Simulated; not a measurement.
CsSnI3 (cubic perovskite, space group No. 221) at seven volumes, the unnamed program at the HSE06 level (PAW), scaled uniformly. One row is withheld.

```csv
V (Å³/atom),P (GPa),gap on the k-mesh (eV)
44.659,1.94,0.28
46.131,1.18,0.46
47.603,0.54,0.62
49.076,0.00,0.77
50.548,-0.46,0.91
52.020,-0.84,1.04
53.492,?,?
```

### Question
Fit the shown pressures and predict the withheld one.

### Answer
Third-order Birch–Murnaghan: P = (3/2)B₀(x^(7/2) − x^(5/2))[1 + (3/4)(B′ − 4)(x − 1)] with x = (V₀/V)^(2/3). Least squares on the six rows gives V₀ = 49.073 Å³/atom, B₀ = 16.52 GPa, B′ = 4.65. At V = 53.492, x = 0.9441 and P = -1.17 GPa. The run itself gave -1.17 GPa.

### Question
Do the same for the gap.

### Answer
A parabola in y = ln(V/V₀) gives E_g = 0.77 + (4.8)y + (-4)y² eV; at y = 0.0862 that is 1.16 eV. The run gave 1.16 eV.

Space group Pm-3m (cubic perovskite). This is a known high-temperature phase of the composition, computed here at zero temperature. Symmetry was held in the HSE06 relaxation; whether a distortion lowers the energy is not shown. The relaxed volume is 17 % above that of the generated starting cell, which was relaxed with PBEsol first and then with HSE06. Scalar-relativistic: spin–orbit coupling is off unless named, which matters more the heavier the elements.

Potentials: the later of the program's two PAW sets.
